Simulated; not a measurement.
Theory: DFT PBE+D3(BJ), scalar-relativistic, plane waves, PAW. All cells share a 420 eV cutoff and Γ-centred k meshes spaced at most about 0.3 Å⁻¹ (2π included). No spin polarisation.

These are static total energies at zero pressure.

Two forms of SnF₄ were relaxed alike.

1. Space group I4/mmm (No. 139), tetragonal, a = 4.138 Å, c = 8.134 Å. Sn is surrounded by 2 F at 1.90 Å and 4 F at 2.07 Å; F on a site of symmetry 4mm is surrounded by 1 Sn at 1.90 Å; F on a site of symmetry mmm has 2 Sn at 2.07 Å.

2. Space group Cmmm (No. 65), orthorhombic, a = 4.159 Å, b = 11.677 Å, c = 4.152 Å. Around Sn lie 2 F at 1.89 Å and 4 F at 2.08 Å; F on a site of symmetry mmm has 2 Sn at 2.08 Å; F on a second site of symmetry mmm is surrounded by 2 Sn at 2.08 Å; around F on a site of symmetry m2m lies 1 Sn at 1.89 Å.

Task: Which is lower in energy, and by how much?

Result: Cell 1 is lower, by 46 meV/atom. Cell 1 has space group I4/mmm (No. 139), 13.9 Å³/atom and a gap of 3.22 eV on its mesh; cell 2 has space group Cmmm (No. 65), 20.2 Å³/atom and a gap of 3.71 eV. Origin: cell 1, reached from a cell as deposited in COD, among other starts; cell 2, invented.

Kohn–Sham gaps at this level usually fall short of measured ones. Cells relaxed within their symmetry can be saddle points.
